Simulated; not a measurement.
Relaxed Ba (bcc, W type):

```
Ba
1.0
   -5.02120     5.02120     5.02120
    2.51060    -2.51060     2.51060
    2.51060     2.51060    -2.51060
Ba
2
Direct
  0.00000   0.00000   0.00000
  0.50000   0.00000   0.00000
```

Computed with PBE (plane waves to 420 eV, PAW, scalar-relativistic). k mesh 11×11×11 (Γ-centred), Fermi-Dirac smearing 0.05 eV. With partly filled bands, energies and forces of such displacements shift with the k mesh and the smearing. Ba was relaxed with its symmetry unable to fall. The relaxation of Ba began in Cmcm and ended in this group.

One atom of the cell was then moved (with its periodic images), all else fixed, and the forces (eV/Å) came out as:

```
atom      Fx      Fy      Fz
----  ------  ------  ------
Ba1    0.325   0.682   0.691
Ba2   -0.325  -0.682  -0.691
```

With two atoms only their relative shift counts; take Ba1 as fixed.

Q: Ba2 was moved by less than 1 Å within the plane spanned by [110] and z. By roughly which vector (Å)?

A: By (0.39, 0.39, 0.54), 0.77 Å in all.

(For displaced atoms, the force is minus the slope of the energy, and its curvature is a force constant, which sets phonon frequencies.)
